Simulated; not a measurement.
CoO (nearly rock salt, R-3m), the unnamed program at the r²SCAN level (PAW). The conduction-band minimum lies at T, with 1 equivalent valley. Second derivatives d²E/dk² of the lowest band at one valley (eV·Å²), along Cartesian directions:

```tsv
direction	d²E/dk²
[100]	5.689
[010]	5.689
[001]	2.751
[110]	5.689
[101]	4.220
[011]	4.221
```

Problem. Find the principal effective masses, the density-of-states mass and the conductivity mass.

Solution. Off-diagonal terms follow from H_xy = H[110] − (H_xx + H_yy)/2, and m*/mₑ = 7.620 eV·Å² over each eigenvalue: 1.3, 1.3, 2.8. One valley's DOS mass (m₁m₂m₃)^(1/3) = 1.7, conductivity mass 3/(Σ 1/mᵢ) = 1.6 mₑ.

Problem. What effective density of states Nc follows at 300 K for parabolic valleys?

Solution. Nc = 2.509e19 × 1 × (1.7)^(3/2) ≈ 5.6e19 cm⁻³.

The cell lies within 0.08 Å of space group Fm-3m (rock salt), so the lower symmetry may be a remainder of the relaxation or due to the spin order. The r²SCAN relaxation kept the symmetry of its start, as lowered by the spin order. Magnetic state: antiferromagnetic, chosen from 5 collinear starts compared on coarse meshes (ties went to the first, and starts can fall back to one state), not a proven ground state. Textbook magnetic order: antiferromagnetic. Other orbital occupations within this spin state were not tried. No Hubbard U is applied. Point labels and valley counts follow the cell and symmetry of the run, lower than the named group.

Potentials: the earlier of the program's two PAW sets. The files were generated under PBE; for other functionals the program regenerates the frozen cores, and for LDA and PBEsol the local potential too.

Edges and masses are those of Kohn–Sham bands, whose gap is no quasiparticle gap.
